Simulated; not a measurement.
K$_{2}$LiRhF$_{6}$:
```
CELL_PARAMETERS angstrom
      0.00000     4.01223     4.01223
      4.01223     0.00000     4.01223
      4.01223     4.01223     0.00000
ATOMIC_POSITIONS crystal
  K  0.75000 0.75000 0.75000
  K  0.25000 0.25000 0.25000
  Li 0.50000 0.50000 0.50000
  Rh 0.00000 0.00000 0.00000
  F  0.75353 0.24647 0.24647
  F  0.24647 0.75353 0.75353
  F  0.24647 0.75353 0.24647
  F  0.75353 0.24647 0.75353
  F  0.24647 0.24647 0.75353
  F  0.75353 0.75353 0.24647
```

Tensor components refer to the Cartesian frame of this cell.

Q: Give the high-frequency dielectric tensor and the Born effective charge tensors of the independent atoms from DFPT, plane-wave PAW PBEsol.

A: 
ε∞:
```
2.53  0.00  0.00
0.00  2.53  0.00
0.00  0.00  2.53
```
Z* of atom 1 (K), rows: field, columns: displacement, in e:
```
1.21  0.00  0.00
0.00  1.21  0.00
0.00  0.00  1.21
```
Z* of atom 3 (Li), rows: field, columns: displacement, in e:
```
1.44  0.00  0.00
0.00  1.44  0.00
0.00  0.00  1.44
```
Z* of atom 4 (Rh), rows: field, columns: displacement, in e:
```
2.22  0.00  0.00
0.00  2.22  0.00
0.00  0.00  2.22
```
Z* of atom 5 (F), rows: field, columns: displacement, in e:
```
-1.74   0.00   0.00
 0.00  -0.65   0.00
 0.00   0.00  -0.65
```

Space group Fm-3m. The workflow started from a Materials Project entry (that database holds measured and hypothetical structures alike); the Crystallography Open Database copy checked does not list it. Whether it is the stable phase at ambient conditions was not checked. Symmetry was held in the PBEsol relaxation; of distortions, only those at the zone centre were tested. The run is not spin-polarised. Spin–orbit coupling is left out wherever it is not named.

Potentials: the later of the program's two PAW sets.
